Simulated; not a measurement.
**Si7Ge: other elements on the same sites**

Method: DFT PBE, scalar-relativistic, plane waves, PAW. (420 eV cutoff, 8×8×8 k-mesh, Gaussian smearing of 0.02 eV, no spin polarisation)

The relaxed crystal:

```
Si Ge
1.0
     5.50071    0.00000    0.00000
     0.00000    5.50071    0.00000
     0.00000    0.00000    5.50071
Si Ge
7 1
Direct
  0.25290 0.25290 0.25290
  0.00000 0.50000 0.50000
  0.50000 0.50000 0.00000
  0.50000 0.00000 0.50000
  0.74710 0.25290 0.74710
  0.74710 0.74710 0.25290
  0.25290 0.74710 0.74710
  0.00000 0.00000 0.00000
```

Each substitution replaces an element on all its sites; cell and atoms are then relaxed within the symmetry of the start. The crystals needn't be the stable forms of their compositions. Lengths are those of the primitive cell. Mesh and smearing follow each crystal's size and gap, and all runs are without spin polarisation.

Spin-orbit coupling is left out, which matters for the bands and energies of heavy elements.

(1) Give the relaxed structure after Ge→Sn.

(2) Give the relaxed structure after Si→Zr.

## Answers

(1)
```
Si Sn
1.0
     5.61269    0.00000    0.00000
     0.00000    5.61269    0.00000
     0.00000    0.00000    5.61269
Si Sn
7 1
Direct
  0.26194 0.26194 0.26194
  0.00000 0.50000 0.50000
  0.50000 0.50000 0.00000
  0.50000 0.00000 0.50000
  0.73806 0.26194 0.73806
  0.73806 0.73806 0.26194
  0.26194 0.73806 0.73806
  0.00000 0.00000 0.00000
```
It takes space group P-43m (No. 215, cubic). Conventional cell: a = 5.613 Å, b = 5.613 Å, c = 5.613 Å, α = 90.00°, β = 90.00°, γ = 90.00°. Around Si (site symmetry 3m) lie 3 Si at 2.39 Å and 1 Sn at 2.55 Å. Si (site symmetry -42m) has 4 Si at 2.39 Å as nearest neighbours. Sn (site symmetry -43m) has 4 Si at 2.55 Å as nearest neighbours.

(2)
```
Zr Ge
1.0
     6.37395    0.00000    0.00000
     0.00000    6.37395    0.00000
     0.00000    0.00000    6.37395
Zr Ge
7 1
Direct
  0.22633 0.22633 0.22633
  0.00000 0.50000 0.50000
  0.50000 0.50000 0.00000
  0.50000 0.00000 0.50000
  0.77367 0.22633 0.77367
  0.77367 0.77367 0.22633
  0.22633 0.77367 0.77367
  0.00000 0.00000 0.00000
```
Symmetry: P-43m, No. 215, cubic system. Conventional cell: a = 6.374 Å, b = 6.374 Å, c = 6.374 Å, α = 90.00°, β = 90.00°, γ = 90.00°. Zr (site symmetry 3m) is surrounded by 1 Ge at 2.50 Å and 3 Zr at 2.86 Å. Around Zr (site symmetry -42m) lie 4 Zr at 2.86 Å. Ge (site symmetry -43m) has 4 Zr at 2.50 Å as nearest neighbours.

Cost: 7 of the runs behind this (inputs of 8 atoms) took 4.9 to 19 s of wall time each (median 9.2 s), on 2 threads of Intel Xeon 6975P-C (Granite Rapids) or Intel Xeon Platinum 8175M (Skylake/Cascade Lake). Launch command: `dft run input.yaml --threads 2 --pin off --max-ram 5120MiB --backend cpu --events-out ev --progress --plain --runs-dir out`. The hosts were shared, and the program was a development build.
